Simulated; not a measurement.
AcSb (space group Pm-3m, from a cell of NdSb)

The computed numbers are results of r²SCAN, scalar-relativistic (no spin polarisation) in a plane-wave PAW code at 600 eV, Γ-centred 8×8×10 mesh, 0.05 eV Gaussian smearing; PAW files: the program's generated set soft_2.

```
CELL_PARAMETERS angstrom
4.10224 0.00000 0.00000
0.00000 4.10224 0.00000
0.00000 0.00000 4.10318
ATOMIC_POSITIONS crystal
Ac 0.00000 0.00000 0.00000
Sb 0.50000 0.50000 0.50000
```

The start was a prototype's sites filled with these elements, not a measured cell.

Path: Γ–X–M–Γ–R–X | R–M, with Γ = (0.000, 0.000, 0.000), X = (0.000, 0.500, 0.000), M = (0.500, 0.500, 0.000), R = (0.500, 0.500, 0.500) in reciprocal vectors of the calculation's cell.

Bands as a text map, energy in eV from the Fermi level (dashes), each leg drawn with the same width:
```
  2.86 |     ****   ******        *    *   *     * **
  2.57 |           *   * **             *         *  
  2.29 |            *****        *    ** *     *   **
  2.00 |    *             *      **                  
  1.71 |                                             
  1.43 |                        *      **       *    
  1.14 |   *               *   *                     
  0.86 |          *      *               *           
  0.57 |  *     ** *  * * * * *           *      *  *
  0.29 | *   ***    ** *   *               *       * 
  0.00 |***-*-------**-*----**--------------------*--
 -0.29 |  **       *  * ****                      ***
 -0.57 |**  *     *          **         **           
 -0.86 | *   *****          * *           **         
 -1.14 |        **         *   *          *      *   
 -1.43 |  *               *            *             
 -1.71 |          **     * *   *         *           
 -2.00 |            *****       **              *   *
 -2.29 |   *         *            *     *         ** 
 -2.57 |               *  *      *    *          *   
 -2.86 |            *   *              *       *     
 -3.14 |    *            *        **   *        *    
 -3.43 |           *               * ** *     **     
 -3.71 |     *    *                 **   *  ***      
 -4.00 |         *                                   
 -4.29 |      * *                         *          
 -4.57 |       *                           *         
 -4.86 |                                             
        Γ      X      M      Γ      R      XR       M
```

By these bands, is it a metal or an insulator, and if it has a gap, where are the band edges on this path?

A metal: bands cross the Fermi level.

Formal charges Ac³⁺, Sb³⁻ balance and leave closed shells on every ion, yet the run finds no gap: the anions' valence bands overlap the cations' empty bands by 0.3 eV on the mesh. Semilocal functionals make gaps too small, by up to about 1 eV in such compounds, so the real crystal may have a narrow gap or be a semimetal.

Spin–orbit coupling, which matters for such heavy elements, is left out.

The r2SCAN single point behind this (2 atoms in its input) took 63 s of wall time on 2 threads (processor not recorded). The program was a development build.
